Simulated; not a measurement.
**Structures of Ca2MgPt2: which is lowest?**

Plane-wave DFT with scalar-relativistic PAW potentials, cutoff 420 eV, Γ-centred meshes chosen by cell and gap, Gaussian smearing with energies taken to zero width. Every cell was relaxed (cell and atoms) in a run of its own, within the symmetry of its start. Functional: PBE.

Relaxed structures (starts from databases or built by putting these elements on another compound's sites):
A. P-3m1, 5 atoms in the computed cell, a = 4.679 Å, c = 6.120 Å; sites (symmetry × multiplicity) Ca 3m. × 2, Mg -3m. × 1, Pt 3m. × 2; start: built
B. I4/mmm, 5 atoms in the computed cell, a = 3.859 Å, c = 17.797 Å; sites (symmetry × multiplicity) Ca 4mm × 4, Mg 4/mmm × 2, Pt -4m2 × 4; start: built

Task: Rank them by energy. Could pressure change the order?

Result:
```csv
structure,group,E − E(lowest) (meV/atom),V (Å³/atom),gap on mesh (eV)
A,P-3m1,0.0,23.20,0.00
B,I4/mmm,381,26.50,0.00
```

A is lowest, 381 meV/atom under B. The lowest is also the densest of these, so pressure wouldn't bring one of the others in at first order. Other structures may lie lower than all of these, and vibrations aren't counted.

Spin-orbit coupling is left out, which matters for the bands of heavy elements.

Cost: of two timed runs behind this (PBE cell relaxation; inputs of 5 atoms), the shorter needed 75 s of wall time and the longer 6.1 min, on one thread of Intel Xeon Platinum 8259CL (Skylake/Cascade Lake). The hosts were shared with other jobs. The program was a development build.
